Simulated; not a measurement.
**ScF3 and its competing phases**

Method: DFT PBE, scalar-relativistic, plane waves, PAW. All cells share a 420 eV cutoff and Γ-centred k meshes spaced at most about 0.3 Å⁻¹ (2π included). No spin polarisation.

The zero of energy is the elements' standard structures at the same level (F₂ as a molecule); no fitted shifts are applied.

These are static total energies at zero pressure.

The competitors are the elements and 1 reference phase of this chemical system (from databases or known types: ScF3), relaxed at the same level; other known phases may be missing.

The candidate was reached from: a relaxed cell, shaken at random and relaxed again.

```
Sc F
1.0
     5.34171    0.00000    0.00000
    -2.67086    4.62606    0.00000
     0.00000    0.00000    9.68257
Sc F
4 12
Cartesian
  0.0000 0.0000 4.8413
  0.0000 0.0000 0.0000
  2.6709 1.5420 2.4206
  0.0000 3.0840 7.2619
  2.1132 3.0675 3.6532
  4.2708 1.2622 3.6532
  1.6286 0.2963 3.6532
  1.0423 4.3297 6.0293
  -1.5999 3.3638 6.0293
  0.5577 1.5585 6.0293
  3.2285 3.0675 1.1881
  3.7131 0.2963 1.1881
  1.0709 1.2622 1.1881
  1.5999 3.3638 8.4945
  -1.0423 4.3297 8.4945
  -0.5577 1.5585 8.4945
```

Question: Where does it stand against these competitors?

Answer: Not the lowest form: another structure of the same formula lies lower. Its formation energy is -3.940 eV/atom. The lowest competing phase at this composition is this:

| phase | space group | source | share of atoms | ΔE_f (eV/atom) |
| --- | --- | --- | --- | --- |
| ScF3 | Pm-3m (No. 221) | Materials Project | 1.0000 | -3.968 |

The candidate lies 28 meV/atom above this phase (29 meV/atom from unrounded values). The candidate matches no cell in the subsets of the Crystallography Open Database and the Materials Project at hand. Such a margin is small enough for a metastable phase. Checks: no imaginary mode on a 2×2×1 q mesh.
